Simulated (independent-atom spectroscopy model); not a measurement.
Calculated: specular X-ray reflectivity by Parratt recursion with Névot-Croce roughness and Henke factors; no beam divergence or background; θ is the grazing angle of incidence, not 2θ. Photon energy 8047.8 eV (λ = 1.5406 Å).

Problem. A film of Ta lies on SrTiO₃ (density 5.12 g/cm³, roughness 0.89 nm). What thickness, density and surface roughness give this curve?

| θ (°) | log₁₀ R |
| --- | --- |
| 0.08 | -0.01 |
| 0.11 | -0.02 |
| 0.14 | -0.02 |
| 0.17 | -0.03 |
| 0.2 | -0.03 |
| 0.23 | -0.04 |
| 0.26 | -0.04 |
| 0.29 | -0.05 |
| 0.32 | -0.06 |
| 0.35 | -0.07 |
| 0.38 | -0.08 |
| 0.41 | -0.10 |
| 0.44 | -0.12 |
| 0.47 | -0.17 |
| 0.5 | -0.30 |
| 0.53 | -0.62 |
| 0.56 | -0.75 |
| 0.59 | -1.16 |
| 0.62 | -1.07 |
| 0.65 | -1.20 |
| 0.68 | -1.62 |
| 0.71 | -1.52 |
| 0.74 | -1.45 |
| 0.77 | -1.72 |
| 0.8 | -2.05 |
| 0.83 | -1.85 |
| 0.86 | -1.79 |
| 0.89 | -2.02 |
| 0.92 | -2.34 |
| 0.95 | -2.21 |
| 0.98 | -2.09 |
| 1.01 | -2.22 |
| 1.04 | -2.51 |
| 1.07 | -2.56 |
| 1.1 | -2.40 |
| 1.13 | -2.40 |
| 1.16 | -2.60 |
| 1.19 | -2.80 |
| 1.22 | -2.73 |
| 1.25 | -2.64 |
| 1.28 | -2.70 |
| 1.31 | -2.89 |
| 1.34 | -3.00 |
| 1.37 | -2.92 |
| 1.4 | -2.88 |
| 1.43 | -2.96 |
| 1.46 | -3.11 |
| 1.49 | -3.17 |
| 1.52 | -3.11 |
| 1.55 | -3.10 |
| 1.58 | -3.18 |
| 1.61 | -3.30 |
| 1.64 | -3.33 |
| 1.67 | -3.29 |
| 1.7 | -3.30 |
| 1.73 | -3.38 |
| 1.76 | -3.46 |
| 1.79 | -3.48 |
| 1.82 | -3.47 |
| 1.85 | -3.49 |

Solution. The curve was made with thickness 28.6 nm, density 16.18 g/cm³ and roughness 0.18 nm. In a fit the fringe spacing fixes the thickness, the fringe contrast, and the critical angle where the film's is the higher one, the density, and the decay at high angle the roughness. Three successive clear minima on this grid, from 1.34° to 1.64°, give λ/(2Δsin θ) ≈ 29 nm without a refraction correction.
